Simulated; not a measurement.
Input:

Input:
```yaml
crystal:
  lattice:
    - [3.8524499091, 0.0, 0.0]
    - [-1.9262249545, 3.3363194881, 0.0]
    - [0.0, 0.0, 6.5281674985]
  atoms:
    - { symbol: Mg, position: [0.0, 0.0, 0.0] }
    - { symbol: Br, position: [0.3333333333, 0.6666666667, 0.2292856827] }
    - { symbol: Br, position: [0.6666666667, 0.3333333333, 0.7707143173] }
kpoints:
  mp_grid: { grid: [8, 8, 5] }
  band_path:
    path:
      - [[0.0, 0.0, 0.0], [0.5, 0.0, 0.0], [0.3333333333, 0.3333333333, 0.0], [0.0, 0.0, 0.0], [0.0, 0.0, 0.5], [0.5, 0.0, 0.5], [0.3333333333, 0.3333333333, 0.5], [0.0, 0.0, 0.5]]  # Γ-M-K-Γ-A-L-H-A
      - [[0.5, 0.0, 0.5], [0.5, 0.0, 0.0]]  # L-M
      - [[0.3333333333, 0.3333333333, 0.5], [0.3333333333, 0.3333333333, 0.0]]  # H-K
      - [VBM, CBM]
    npoints: 12
hamiltonian:
  xc: r2scan
  pseudopotentials: { kind: paw }
scf:
  n_extra_bands: 8
  convergence: { dr2_threshold: 0.0000000001 }
  occupations: { method: fixed }
checkpoint: { write: static.run }
output:
  forces: true
  stress: true
  eigenvalues: true
  cutoff_correction: 700 eV
  dos:
    e_range: [-15.0, 12.0]
    de: 0.05
    nscf_kmesh: { grid: [13, 13, 7] }
    projected: { site_lists: { cell: [Br, Mg] } }
```

Output (shortened):

```
Pseudopotential: Mg, paw, valence charge 10
Pseudopotential: Br, paw, valence charge 7
Functional definition: r2SCAN
Crystal: 3 atoms, lattice volume = 83.907 Å³
Basis set: ecut = 500 eV, 2069 PW (Γ), exchange–correlation on 120×120×192 points (64 copies of the dense FFT grid, shifted against one another)
Bands: 20, of which v1, the nominal top of the filled ones, is band 12 counted from 1 (11 counted from 0)
Symmetry: 12 space group operations
Space group: P-3m1 (ITA 164), of the structure as read, at distance tolerance 4.4e-5 Å
k-points: 40 of 320
SCF iter   1: F=—  HF=-7517.237038 eV  |F-HF|=—  |Δ(HF+E_count)|=         —  Δρ=4.41e-3  dr2=1.78e-2  dr2_τ=7.17e-3  ethr=1.77e-3  ⟨swp⟩=5.7  Hψ=3703  notcnv=0  defer=233
preconditioner: auto → Resta (q_TF=auto, 2.215 Å⁻¹)
SCF iter   2: F=—  HF=-7517.271381 eV  |F-HF|=—  |Δ(HF+E_count)|=   3.43e-2  Δρ=2.02e-3  dr2=4.50e-3  dr2_τ=8.09e-5  ethr=7.43e-5  ⟨swp⟩=2.0  Hψ=1633  notcnv=0  defer=237
SCF iter   3: F=—  HF=-7517.271236 eV  |F-HF|=—  |Δ(HF+E_count)|=   1.45e-4  Δρ=4.57e-4  dr2=1.33e-4  dr2_τ=1.16e-5  ethr=1.87e-5  ⟨swp⟩=2.4  Hψ=1113  notcnv=0  defer=240
SCF iter   4: F=—  HF=-7517.271257 eV  |F-HF|=—  |Δ(HF+E_count)|=   2.11e-5  Δρ=1.04e-4  dr2=1.23e-5  dr2_τ=8.14e-7  ethr=5.55e-7  ⟨swp⟩=2.8  Hψ=1219  notcnv=0  defer=240
SCF iter   5: F=—  HF=-7517.271260 eV  |F-HF|=—  |Δ(HF+E_count)|=   2.59e-6  Δρ=2.41e-5  dr2=4.27e-7  dr2_τ=1.81e-8  ethr=5.14e-8  ⟨swp⟩=2.2  Hψ=944  notcnv=0  defer=182
SCF iter   6: F=—  HF=-7517.271258 eV  |F-HF|=—  |Δ(HF+E_count)|=   2.40e-6  Δρ=3.48e-6  dr2=6.90e-9  dr2_τ=4.88e-10  ethr=1.78e-9  ⟨swp⟩=2.4  Hψ=1139  notcnv=0  defer=83
SCF iter   7: F=—  HF=-7517.271258 eV  |F-HF|=—  |Δ(HF+E_count)|=   6.24e-9  Δρ=6.42e-7  dr2=4.39e-10  dr2_τ=7.82e-12  ethr=2.87e-11  ⟨swp⟩=2.0  Hψ=1072  notcnv=0  defer=83
SCF iter   8: F=-7517.271258 eV  HF=-7517.271258 eV  |F-HF|=6.37e-12  |Δ(HF+E_count)|=  2.46e-10  Δρ=5.82e-8  dr2=5.55e-12  dr2_τ=1.15e-13  ethr=1.00e-12  ⟨swp⟩=11.9  Hψ=4797  notcnv=0
SCF 1 converged in 8 iterations: F = -7517.271258 eV  dr2 = 5.55e-12
NSCF: frozen V_eff on 34 k-points
NSCF: frozen V_eff on 34 k-points
NSCF: frozen V_eff on 34 k-points
NSCF: frozen V_eff on 4 k-points
NSCF: frozen V_eff on 14 k-points
NSCF: frozen V_eff on 4 k-points
NSCF: frozen V_eff on 14 k-points
NSCF: frozen V_eff on 11 k-points
NSCF: frozen V_eff on 2 k-points
NSCF: frozen V_eff on 14 k-points
NSCF: frozen V_eff on 8 k-points
NSCF: frozen V_eff on 8 k-points
NSCF: frozen V_eff on 3 k-points
NSCF: frozen V_eff on 19 k-points
NSCF: frozen V_eff on 124 k-points
NSCF: frozen V_eff on 126 k-points
SCF converged after 8 iterations
Free energy (F): -7517.271258 eV
Harris-Foulkes:  -7517.271258 eV  (|F-HF|=6.37e-12)
Internal energy: -7517.271258 eV  (E = F + TS)
E sigma→0 (E₀):  -7517.271258 eV
Estimated correction to a cutoff of 700 eV: -0.005322 eV
Fermi energy:    1.723766 eV
--- Per-component energies (eV) ---
  E_band       = -437.352916
  E_kinetic    = 345.011121
  E_local      = -2494.183868  (includes V_loc(G=0)·N_el)
  E_nonlocal   = 235.769362
  E_hartree    = 898.952451
  E_xc         = -529.951377
  E_vxc        = -270.051596  (∫ρ·V_xc dr)
  E_paw        = -4837.295204  (= ΣΔE_a)
  E_vpaw       = -65.936220  (= ΣTr[D̂ρ^β])
  E_aug_tail   = -0.000002  (compensation charges beyond the density's cutoff)
  E_vtau       = 14.133306  (kinetic-family band-sum trace: ∫τ·v_τ [+ j·A + Jᵃ·Aᵃ] dr)
  E_ewald      = -1135.231145
  E_core_change = -0.342596  (= ΣΔE_core)
  E_smearing   =  0.000000  (= −TS)
  E_closure    =  0.000000  (closes the sum)
  Σ components = -7517.271258   (vs F -7517.271258, Δ=0.00e0)
  [band-id]    e_kinetic+e_local+e_nonlocal+2·e_hartree+e_vxc+e_vpaw+e_augmentation_tail+e_vtau = -437.352995   (vs E_band -437.352916, Δ=-7.87e-5)
--- Forces (eV/Å), atoms counted from 1 ---
  atom   1  Mg     0.00000000     0.00000000     0.00000000
  atom   2  Br     0.00000000     0.00000000    -0.00137170
  atom   3  Br     0.00000000     0.00000000     0.00137170
  max |Σ_I F_I| component: 3.70e-17 eV/Å
--- Stress (GPa, compression-positive) ---
       -0.005656       0.000000       0.000000
        0.000000      -0.005656       0.000000
        0.000000       0.000000      -0.001642
  P = ⅓ Tr σ = -0.0043 GPa (-0.043 kbar)
--- Band table (eV; the first three rows and the last of 40) ---
  k-point 0: bands = ["-75.3427", "-40.4430", "-40.4401", "-40.4401", "-12.4215", "-11.7833", "-1.4185", "1.2613", "1.2613", "1.6565", "1.6565", "1.7238", "6.9937", "8.5123", "11.3912", "11.3912", "11.9880", "12.7033", "12.7033", "13.7682"]
  k-point 1: bands = ["-75.3427", "-40.4430", "-40.4401", "-40.4401", "-12.3967", "-11.8151", "-1.2578", "1.2763", "1.2763", "1.4061", "1.6404", "1.6404", "7.3351", "8.5278", "11.3431", "11.3431", "11.9161", "12.6004", "12.6004", "13.3815"]
  k-point 2: bands = ["-75.3427", "-40.4430", "-40.4401", "-40.4401", "-12.3498", "-11.8732", "-0.9107", "0.8381", "1.3040", "1.3040", "1.6110", "1.6110", "7.9406", "8.5104", "11.2757", "11.2757", "11.7566", "12.4466", "12.4466", "12.8566"]
  k-point 39: bands = ["-75.3426", "-40.4424", "-40.4424", "-40.4416", "-11.6839", "-11.6272", "-1.2988", "-0.8854", "-0.5432", "0.0414", "1.1216", "1.2542", "8.9406", "10.0957", "10.2943", "11.5671", "12.1282", "12.6275", "13.5588", "13.7145"]
```

Cost: very roughly 28 core-seconds on shared cores.

The first step of the workflow began from a Materials Project structure, measured or hypothetical; the Crystallography Open Database files this formula in space group No. 164, but the cells were not matched. Its standing as an ambient phase is unchecked. The cell was relaxed with r²SCAN under the symmetry of its start; its stability against distortions is not shown here. A crystal of weakly bound layers computed without a dispersion correction: the cell and the soft elastic constants depend strongly on that. Spin–orbit coupling is left out wherever it is not named.

Potentials: the later of the program's two PAW sets.

The program is a plane-wave DFT code.
